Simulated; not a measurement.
An input (plane waves, PAW) for RaS (WC-type structure) that has something wrong with it:

```yaml
crystal:
  lattice:
    - [4.413589778678, -2.886762778093e-11, 0.0]
    - [-2.206794889314, 3.822280870233, 0.0]
    - [0.0, 0.0, 4.0266475]
  atoms:
    - { symbol: Ra, position: [-3.700743415525e-17, 0.0, 0.0] }
    - { symbol: S, position: [0.6666666666667, 0.3333333333333, 0.5] }
basis:
  ecutwfc: 600
  ecutrho_ratio: 5
kpoints:
  mp_grid: { grid: [6, 6, 6] }
hamiltonian:
  xc: pbesol
scf:
  occupations: { method: gaussian, width: 0.05 }
  max_iter: 60
output:
  forces: true
  stress: true
accuracy: 2.5
```

Launched as:
```sh
dft run input.yaml --threads 4 --pin off --max-ram 4096MiB --backend cpu --events-out ev --progress --plain --runs-dir out
```

What is wrong with it?

A value of the wrong type. Against the sound input: accuracy: 2.5 (the cap on iterations is only a precaution).

What the program printed:

```
Error: YAML parse error: error: line 22 column 1: unknown variant `2.5`, expected one of low, medium, high
  --> <input>:22:1
   |
```

The input was refused before any iteration. Cost: 0.02 s on 4 threads of Arm Neoverse V2 (shared host), peak memory 0.022 GiB. The run before the change (PBEsol, 600 eV, 6×6×6 mesh) gave:

| run | P (GPa) | gap on the mesh (eV) | cell moment (μB) | largest force component (eV/Å) |
| --- | --- | --- | --- | --- |
| sound | 0.0 | 1.89 | – | 0.000 |

This is a trial structure: the heavier alkaline earths' oxides and chalcogenides take the rock-salt structure.

Of that run: Semilocal functionals underestimate band gaps, commonly by a third or more.
